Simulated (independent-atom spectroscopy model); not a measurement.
# X-ray reflectivity of Cu / Ag / Si

Calculated: specular X-ray reflectivity by Parratt recursion with Névot-Croce roughness and Henke factors; no beam divergence or background; θ is the grazing angle of incidence, not 2θ. Photon energy 17479.3 eV; layers from the top.

| layer | density (g/cm³) | thickness (nm) | roughness of its top (nm) |
| --- | --- | --- | --- |
| Cu | 8.8 | 3.26 | 0.75 |
| Ag | 9.52 | 2.82 | 0.33 |
| Si | 2.33 | substrate | 0.41 |

(θ (°), log₁₀ R): (0.100, -0.03), (0.150, -0.23), (0.200, -0.52), (0.250, -0.96), (0.300, -1.62), (0.350, -2.71), (0.400, -3.58), (0.450, -2.80), (0.500, -2.75), (0.550, -2.96), (0.600, -3.37), (0.650, -4.07), (0.700, -4.77), (0.750, -4.36), (0.800, -4.22), (0.850, -4.31), (0.900, -4.57), (0.950, -4.95), (1.000, -5.28), (1.050, -5.35), (1.100, -5.35), (1.150, -5.42), (1.200, -5.57), (1.250, -5.78), (1.300, -5.98), (1.350, -6.16), (1.400, -6.31), (1.450, -6.46), (1.500, -6.64), (1.550, -6.82), (1.600, -7.01), (1.650, -7.19), (1.700, -7.35), (1.750, -7.50), (1.800, -7.64), (1.850, -7.79), (1.900, -7.94), (1.950, -8.11), (2.000, -8.28), (2.050, -8.47)

The reflectivity stays below one half from 0.2° on. Away from its ends the grid shows 2 minima deeper than 0.02 in log₁₀ R, and log₁₀ R is -8.5 at 2.05°.
